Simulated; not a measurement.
How far is this AlCr2C from the hull?

The calculation used DFT PBE, scalar-relativistic, plane waves, PAW. All cells share a 420 eV cutoff and Γ-centred k meshes spaced at most about 0.3 Å⁻¹ (about 0.25 or finer for metals, 2π included). Spin is collinear in cells that carry moments; the others ran without spin or lost their moments.

The zero of energy is the elements' standard structures at the same level; no fitted shifts are applied.

These are static total energies at zero pressure. The reference form of C is held partly by dispersion forces, which this level lacks. The magnetic state reached may not be the lowest.

The competitors are the elements and 14 reference phases of this chemical system (from databases or known types, among them Al11Cr4, Al3Cr, Al45Cr7, Al4C3, Al4Cr, Al8Cr5, AlCr2, AlCr2C), relaxed at the same level; other known phases may be missing.

The candidate was reached from: random cell.

```cif
data_structure
_symmetry_space_group_name_H-M 'P 1'
_symmetry_Int_Tables_number 1
_cell_length_a 2.8200
_cell_length_b 2.8200
_cell_length_c 6.5358
_cell_angle_alpha 90.000
_cell_angle_beta 90.000
_cell_angle_gamma 120.000
_cell_volume 45.01
loop_
_atom_site_label
_atom_site_type_symbol
_atom_site_fract_x
_atom_site_fract_y
_atom_site_fract_z
_atom_site_occupancy
Al1 Al 0.00000 0.00000 0.00000 1
Cr1 Cr 0.33333 0.66667 0.33480 1
Cr2 Cr 0.66667 0.33333 0.66520 1
C1 C 0.00000 0.00000 0.50000 1
```

Question: Where does it stand against these competitors?

Answer: Not the lowest form: another structure of the same formula lies lower. Its formation energy is -0.113 eV/atom. The lowest competing phase at this composition is this:

```json
{"phase": "AlCr2C", "space group": "P6_3/mmc (No. 194)", "source": "Materials Project", "share of atoms": "1.0000", "ΔE_f (eV/atom)": "-0.181"}
```

The candidate lies 68 meV/atom above this phase (67 meV/atom from unrounded values). The candidate matches no cell in the subsets of the Crystallography Open Database and the Materials Project at hand. It is metastable at best. Whether it is a true minimum wasn't tested by phonons. It carries parallel moments up to 0.5 μB.
